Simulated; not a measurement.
GaSe (beta-GaS type, space group P6_3/mmc)

```yaml
crystal:
  lattice:
    - [3.75297, 0.00000, 0.00000]
    - [-1.87649, 3.25017, 0.00000]
    - [0.00000, 0.00000, 16.11763]
  atoms:
    - { symbol: Ga, position: [0.33333, 0.66667, 0.17456] }
    - { symbol: Ga, position: [0.66667, 0.33333, 0.67456] }
    - { symbol: Ga, position: [0.66667, 0.33333, 0.82544] }
    - { symbol: Ga, position: [0.33333, 0.66667, 0.32544] }
    - { symbol: Se, position: [0.33333, 0.66667, 0.60266] }
    - { symbol: Se, position: [0.66667, 0.33333, 0.10266] }
    - { symbol: Se, position: [0.66667, 0.33333, 0.39734] }
    - { symbol: Se, position: [0.33333, 0.66667, 0.89734] }
```

Equation-of-state scan: isotropic scaling of the cell above, V₀ being its volume. The atoms relax within the cell's symmetry.

Calculation: r2SCAN+rVV10 (plane waves to 500 eV, PAW, scalar-relativistic). k mesh 10×10×2 (Γ-centred), Fermi-Dirac smearing 0.05 eV. The energy includes the smearing's −TS. Stress and pressure are positive under compression. With the shape held, the modulus is that of even scaling; a crystal free to change shape is softer. GaSe was relaxed with its symmetry unable to fall. The PAW data are the program's earlier set. The zero of ΔE is the relaxed starting cell.

```
V (Å³/atom)  ΔE (meV/atom)
-----------  -------------
22.117                35.6
22.732                19.0
23.346            withheld
23.961                 1.9
24.575                 0.0
25.189                 1.6
25.804                 6.4
26.418                13.7
27.032                23.3
```

Task: Fit a third-order Birch-Murnaghan form (E₀, V₀, B₀, B₀′ free) to the given rows and predict ΔE at V = 23.346.

Result: Least squares on the 8 given rows: ΔE = E₀ + (9V₀B₀/16)·y²·[2 + (B₀′ − 4)y], y = (V₀/V)^(2/3) − 1, with V₀ = 24.584 Å³/atom, B₀ = 37.18 GPa (160.2 GPa = 1 eV/Å³; the term in eV is multiplied by 1000), B₀′ = 5.11, E₀ = -0.01 meV/atom; root-mean-square residual 0.02 meV/atom. At 23.346 the fit gives 8.0 meV/atom; the calculation gives 8.0 meV/atom, the same to the digits shown. For the pressure the fit gives 2.19 GPa against the computed 2.20 GPa.

(Under strain, the slope of the energy per volume gives the stress and its curvature an elastic modulus.)
